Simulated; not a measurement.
Input file for the program:

Input:
```yaml
crystal:
  lattice:
    - [1.6185801814, -5.4662813561, 0.0]
    - [1.6185801814, 5.4662813561, 0.0]
    - [0.0, 0.0, 4.2950447399]
  atoms:
    - { symbol: Sc, position: [0.8363494208, 0.1636505792, 0.75] }
    - { symbol: Sc, position: [0.1636505792, 0.8363494208, 0.25] }
    - { symbol: Al, position: [0.5691508385, 0.4308491615, 0.75] }
    - { symbol: Al, position: [0.4308491615, 0.5691508385, 0.25] }
kpoints:
  mp_grid: { grid: [13, 13, 10] }
basis: { xc_grid: 2 }
hamiltonian:
  xc: lda
  pseudopotentials: { kind: paw }
scf:
  occupations: { method: gaussian, width: 0.1 }
relax:
  f_tol: 0.002
  max_steps: 60
  cell: { stress_tol: 0.015 }
output: { eigenvalues: true }
```

Output (shortened):

```
Pseudopotential: Sc, paw, valence charge 11
Pseudopotential: Al, paw, valence charge 3
Functional definition: SPW92
Crystal: 4 atoms, lattice volume = 76.002 Å³
Basis set: ecut = 420 eV, 1481 PW (Γ), exchange–correlation on 80×80×60 points (8 copies of the dense FFT grid, shifted against one another)
Bands: 18, of which v1, the nominal top of the filled ones, is band 14 counted from 1 (13 counted from 0)
Symmetry: 8 space group operations
Space group: Cmcm (ITA 63), of the structure as read, at distance tolerance 4.2e-5 Å
k-points: 294 of 1690
SCF iter   1: F=—  HF=-5205.486868 eV  |F-HF|=—  |Δ(HF+E_count)|=         —  Δρ=4.33e-3  dr2=1.34e-2  ethr=1.77e-3  ⟨swp⟩=5.5  Hψ=26694  notcnv=0
preconditioner: auto → Kerker (q_TF=auto, 2.310 Å⁻¹)
SCF iter   2: F=—  HF=-5205.485054 eV  |F-HF|=—  |Δ(HF+E_count)|=   1.81e-3  Δρ=2.62e-3  dr2=5.30e-3  ethr=4.80e-5  ⟨swp⟩=1.0  Hψ=7647  notcnv=0
SCF iter   3: F=—  HF=-5205.484090 eV  |F-HF|=—  |Δ(HF+E_count)|=   9.64e-4  Δρ=2.36e-4  dr2=2.72e-5  ethr=1.89e-5  ⟨swp⟩=2.0  Hψ=6547  notcnv=0
SCF iter   4: F=—  HF=-5205.484089 eV  |F-HF|=—  |Δ(HF+E_count)|=   1.14e-6  Δρ=5.71e-5  dr2=2.28e-6  ethr=9.70e-8  ⟨swp⟩=2.7  Hψ=9231  notcnv=0
SCF iter   5: F=—  HF=-5205.484089 eV  |F-HF|=—  |Δ(HF+E_count)|=   2.60e-7  Δρ=1.36e-5  dr2=1.49e-7  ethr=8.15e-9  ⟨swp⟩=2.3  Hψ=6942  notcnv=0
SCF iter   6: F=-5205.484089 eV  HF=-5205.484089 eV  |F-HF|=3.47e-9  |Δ(HF+E_count)|=   7.36e-9  Δρ=2.95e-6  dr2=6.19e-9  ethr=3.57e-10  ⟨swp⟩=4.8  Hψ=18440  notcnv=0
SCF 1 converged in 6 iterations: F = -5205.484089 eV  dr2 = 6.19e-9
relax step   1: F+E_penalty+E_count = -5205.48408905 eV  Δ(F+E_penalty+E_count) = +0.000e0 eV  max|allowed force component| = 1.272e-2 eV/Å  Δτ_max = 0.0000 Å  P = -0.028 GPa  Ω = 76.002 Å³  (6 SCF iters, dr2 threshold 1.00e-7 eV, accepted)
Crystal: 4 atoms, lattice volume = 75.927 Å³
Basis set: ecut = 420 eV, 1477 PW (Γ), exchange–correlation on 80×80×60 points (8 copies of the dense FFT grid, shifted against one another)
iter 1 solved again at ethr=9.56e-7 eV; its pass at ethr=3.10e-3 eV (dr2=2.68e-4 eV) is discarded
SCF iter   1: F=—  HF=-5205.484163 eV  |F-HF|=—  |Δ(HF+E_count)|=         —  Δρ=2.50e-4  dr2=2.72e-4  ethr=9.56e-7  ⟨swp⟩=1.0  Hψ=28948  notcnv=0
preconditioner: auto → Kerker (q_TF=auto, 2.310 Å⁻¹)
SCF iter   2: F=—  HF=-5205.484130 eV  |F-HF|=—  |Δ(HF+E_count)|=   3.27e-5  Δρ=1.40e-4  dr2=9.05e-5  ethr=9.56e-7  ⟨swp⟩=1.0  Hψ=5303  notcnv=0
SCF iter   3: F=—  HF=-5205.484112 eV  |F-HF|=—  |Δ(HF+E_count)|=   1.81e-5  Δρ=1.59e-5  dr2=2.88e-7  ethr=3.23e-7  ⟨swp⟩=2.0  Hψ=6754  notcnv=0
SCF iter   4: F=—  HF=-5205.484108 eV  |F-HF|=—  |Δ(HF+E_count)|=   3.68e-6  Δρ=6.26e-6  dr2=3.58e-8  ethr=1.03e-9  ⟨swp⟩=2.2  Hψ=7559  notcnv=0
iter 5 did not close the SCF: its close was put off for the readings that it lacked (scf_convergence_deferred on its scf_iter line)
SCF iter   5: F=-5205.484108 eV  HF=-5205.484108 eV  |F-HF|=6.64e-10  |Δ(HF+E_count)|=   8.61e-9  Δρ=1.31e-6  dr2=1.50e-9  ethr=1.28e-10  ⟨swp⟩=2.2  Hψ=6690  notcnv=0
SCF iter   6: F=-5205.484108 eV  HF=-5205.484108 eV  |F-HF|=5.18e-11  |Δ(HF+E_count)|=  3.84e-10  Δρ=3.66e-7  dr2=6.85e-11  ethr=5.35e-12  ⟨swp⟩=2.0  Hψ=17211  notcnv=0
SCF 2 converged in 6 iterations: F = -5205.484108 eV  dr2 = 6.85e-11
relax step   2: F+E_penalty+E_count = -5205.48410846 eV  Δ(F+E_penalty+E_count) = -1.942e-5 eV  max|allowed force component| = 7.288e-3 eV/Å  Δτ_max = 0.0020 Å  P = +0.050 GPa  Ω = 75.927 Å³  energy of the carried Pulay correction = +1.426e-5 eV  (6 SCF …
Crystal: 4 atoms, lattice volume = 75.977 Å³
iter 1 solved again at ethr=2.10e-7 eV; its pass at ethr=3.10e-3 eV (dr2=5.87e-5 eV) is discarded
SCF iter   1: F=—  HF=-5205.484130 eV  |F-HF|=—  |Δ(HF+E_count)|=         —  Δρ=1.17e-4  dr2=5.95e-5  ethr=2.10e-7  ⟨swp⟩=1.0  Hψ=28969  notcnv=0
preconditioner: auto → Kerker (q_TF=auto, 2.310 Å⁻¹)
SCF iter   2: F=—  HF=-5205.484124 eV  |F-HF|=—  |Δ(HF+E_count)|=   5.37e-6  Δρ=6.64e-5  dr2=2.01e-5  ethr=2.10e-7  ⟨swp⟩=1.0  Hψ=5299  notcnv=0
SCF iter   3: F=—  HF=-5205.484120 eV  |F-HF|=—  |Δ(HF+E_count)|=   4.29e-6  Δρ=7.51e-6  dr2=5.46e-8  ethr=7.17e-8  ⟨swp⟩=2.0  Hψ=6755  notcnv=0
SCF iter   4: F=—  HF=-5205.484118 eV  |F-HF|=—  |Δ(HF+E_count)|=   2.23e-6  Δρ=3.02e-6  dr2=8.36e-9  ethr=1.95e-10  ⟨swp⟩=2.4  Hψ=7958  notcnv=0
iter 5 did not close the SCF: its close was put off for the readings that it lacked (scf_convergence_deferred on its scf_iter line)
SCF iter   5: F=-5205.484118 eV  HF=-5205.484118 eV  |F-HF|=1.48e-10  |Δ(HF+E_count)|=   2.17e-9  Δρ=5.89e-7  dr2=3.16e-10  ethr=2.98e-11  ⟨swp⟩=2.2  Hψ=6581  notcnv=0
SCF iter   6: F=-5205.484118 eV  HF=-5205.484118 eV  |F-HF|=1.09e-11  |Δ(HF+E_count)|=  8.19e-11  Δρ=1.64e-7  dr2=1.41e-11  ethr=1.13e-12  ⟨swp⟩=1.4  Hψ=15353  notcnv=0
SCF 3 converged in 6 iterations: F = -5205.484118 eV  dr2 = 1.41e-11
relax step   3: F+E_penalty+E_count = -5205.48411775 eV  Δ(F+E_penalty+E_count) = -9.291e-6 eV  max|allowed force component| = 5.651e-4 eV/Å  Δτ_max = 0.0012 Å  P = -0.003 GPa  Ω = 75.977 Å³  energy of the carried Pulay correction = +4.805e-6 eV  (6 SCF …
Crystal: 4 atoms, lattice volume = 75.977 Å³
iter 1 solved again at ethr=4.08e-8 eV; its pass at ethr=3.10e-3 eV (dr2=1.14e-5 eV) is discarded
SCF iter   1: F=—  HF=-5205.484112 eV  |F-HF|=—  |Δ(HF+E_count)|=         —  Δρ=3.41e-7  dr2=3.26e-11  ethr=4.08e-8  ⟨swp⟩=2.9  Hψ=40016  notcnv=0
preconditioner: auto → Kerker (q_TF=auto, 2.310 Å⁻¹)
SCF iter   2: F=—  HF=-5205.484112 eV  |F-HF|=—  |Δ(HF+E_count)|=   3.29e-7  Δρ=1.73e-7  dr2=7.04e-12  ethr=1.00e-12  ⟨swp⟩=2.7  Hψ=10682  notcnv=0
iter 3 did not close the SCF: its close was put off for the readings that it lacked (scf_convergence_deferred on its scf_iter line)
SCF iter   3: F=-5205.484112 eV  HF=-5205.484112 eV  |F-HF|=1.82e-12  |Δ(HF+E_count)|=  5.46e-12  Δρ=7.19e-8  dr2=1.82e-12  ethr=1.00e-12  ⟨swp⟩=1.0  Hψ=5292  notcnv=0
iter 4 did not close the SCF: its close was put off for the readings that it lacked (scf_convergence_deferred on its scf_iter line)
SCF iter   4: F=-5205.484112 eV  HF=-5205.484112 eV  |F-HF|=1.82e-12  |Δ(HF+E_count)|=  3.64e-12  Δρ=1.08e-8  dr2=1.13e-13  ethr=1.00e-12  ⟨swp⟩=1.0  Hψ=5292  notcnv=0
iter 5 did not close the SCF: its close was put off for the readings that it lacked (scf_convergence_deferred on its scf_iter line)
SCF iter   5: F=-5205.484112 eV  HF=-5205.484112 eV  |F-HF|=0.00e0  |Δ(HF+E_count)|=  1.82e-12  Δρ=3.95e-9  dr2=1.37e-14  ethr=1.00e-12  ⟨swp⟩=1.0  Hψ=5292  notcnv=0
iter 6 did not close the SCF: its close was put off for the readings that it lacked (scf_convergence_deferred on its scf_iter line)
SCF iter   6: F=-5205.484112 eV  HF=-5205.484112 eV  |F-HF|=1.82e-12  |Δ(HF+E_count)|=    0.00e0  Δρ=8.82e-10  dr2=9.10e-16  ethr=1.00e-12  ⟨swp⟩=1.0  Hψ=5292  notcnv=0
SCF iter   7: F=-5205.484112 eV  HF=-5205.484112 eV  |F-HF|=0.00e0  |Δ(HF+E_count)|=    0.00e0  Δρ=3.66e-10  dr2=1.80e-16  ethr=1.00e-12  ⟨swp⟩=1.1  Hψ=11812  notcnv=0
SCF 4 converged in 7 iterations: F = -5205.484112 eV  dr2 = 1.80e-16
relax step   4: F+E_penalty+E_count = -5205.48411215 eV  Δ(F+E_penalty+E_count) = +5.604e-6 eV  max|allowed force component| = 5.665e-4 eV/Å  Δτ_max = 0.0000 Å  P = -0.003 GPa  Ω = 75.977 Å³  stress off target by 5.44e-3 GPa  SCF on the basis re-selected at …
basis re-selected at this cell: Δ(F+E_penalty+E_count) = +5.604e-6 eV, ΔP =  0.000 GPa vs the last step
the relaxation is at rest under the 8 symmetry operations that the run kept from its start: a minimum is not shown …
SCF converged after 7 iterations
Stability not checked: this state was not tested for a lower state beside it, because too few of the mixer's solves of this state at the end of the SCF gave a …
Free energy (F): -5205.484112 eV
Harris-Foulkes:  -5205.484112 eV  (|F-HF|=0.00e0)
Internal energy: -5205.459465 eV  (E = F + TS)
E sigma→0 (E₀):  -5205.471789 eV
Entropy (-TS):   -0.024647 eV (-6.162 meV/atom)
Fermi energy:    9.073780 eV
--- Per-component energies (eV) ---
  E_band       = -304.021589
  E_kinetic    = 570.370207
  E_local      = -1874.585687  (includes V_loc(G=0)·N_el)
  E_nonlocal   = 196.089568
  E_hartree    = 682.207839
  E_xc         = -286.176470
  E_vxc        = -317.282743  (∫ρ·V_xc dr)
  E_paw        = -2707.264785  (= ΣΔE_a)
  E_vpaw       = -243.028625  (= ΣTr[D̂ρ^β])
  E_aug_tail   = 0.000013  (compensation charges beyond the density's cutoff)
  E_ewald      = -1786.821428
  E_core_change = 0.721279  (= ΣΔE_core)
  E_smearing   = -0.024647  (= −TS)
  E_closure    = 0.000000  (closes the sum)
  Σ components = -5205.484112   (vs F -5205.484112, Δ=0.00e0)
  [band-id]    e_kinetic+e_local+e_nonlocal+2·e_hartree+e_vxc+e_vpaw+e_augmentation_tail = -304.021589   (vs E_band -304.021589, Δ=1.25e-8)
--- Forces (eV/Å), atoms counted from 1 ---
  atom   1  Sc     0.00000000     0.00027954     0.00000000
  atom   2  Sc     0.00000000    -0.00027954     0.00000000
  atom   3  Al     0.00000000     0.00056646     0.00000000
  atom   4  Al     0.00000000    -0.00056646     0.00000000
  max |Σ_I F_I| component: 1.08e-19 eV/Å
--- Stress (GPa, compression-positive) ---
        0.001743       0.000000       0.000000
        0.000000      -0.005437       0.000000
        0.000000       0.000000      -0.004187
  P = ⅓ Tr σ = -0.0026 GPa (-0.026 kbar)
--- Band table (eV; the first three rows and the last of 294) ---
  k-point 0: bands = ["-39.5752", "-39.5346", "-18.6000", "-18.5889", "-18.4669", "-18.4420", "-18.3565", "-18.2897", "0.6880", "4.8549", "6.6143", "7.6491", "7.9815", "9.7534", "10.1290", "10.6937", "11.1371", "11.1493"]
  k-point 1: bands = ["-39.5742", "-39.5356", "-18.6028", "-18.5903", "-18.4646", "-18.4430", "-18.3548", "-18.2912", "0.7722", "4.8372", "6.6769", "7.0773", "8.3960", "9.5424", "10.1282", "10.8046", "10.9834", "11.2613"]
  k-point 2: bands = ["-39.5712", "-39.5383", "-18.6093", "-18.5945", "-18.4593", "-18.4452", "-18.3499", "-18.2958", "1.0219", "4.6624", "6.5398", "6.8591", "8.6283", "9.0768", "10.1763", "10.7861", "10.9747", "11.2773"]
  k-point 293: bands = ["-39.5543", "-39.5543", "-18.6279", "-18.6279", "-18.4369", "-18.4369", "-18.3224", "-18.3224", "3.0424", "3.0424", "5.6356", "5.6356", "9.4019", "9.4019", "10.6188", "10.6188", "10.9980", "10.9980"]
--- Relaxed structure (3 steps of the walk, 3 accepted, 1 SCFs on fresh bases) ---
  F+E_penalty+E_count = -5205.48411215 eV   max|allowed force component| = 5.665e-4 eV/Å   (the final SCF, on the basis selected at the relaxed cell)
  cell:  # Å, volume = 75.9767 Å³
    - [1.6181891688456744, -5.466442989612818, 0.0]
    - [1.6181891688456744, 5.466442989612818, 0.0]
    - [0.0, 0.0, 4.29453664536313]
  atoms:
    - { symbol: Sc, position: [0.8362759677761605, 0.16372403222383947, 0.7500000000000001] }
    - { symbol: Sc, position: [0.16372403222383947, 0.8362759677761605, 0.25] }
    - { symbol: Al, position: [0.5692689395162585, 0.4307310604837415, 0.7500000000000001] }
    - { symbol: Al, position: [0.4307310604837415, 0.5692689395162585, 0.25] }
```

Cost: roughly 60 core-seconds on shared cores.

The first step of the workflow began from a Materials Project structure, measured or hypothetical; the Crystallography Open Database copy checked does not list it. Its standing as an ambient phase is unchecked. The LDA relaxation kept the symmetry of its start; its stability against distortions is not shown here. The run is not spin-polarised.

Potentials: the later of the program's two PAW sets.

The program is a plane-wave DFT code.
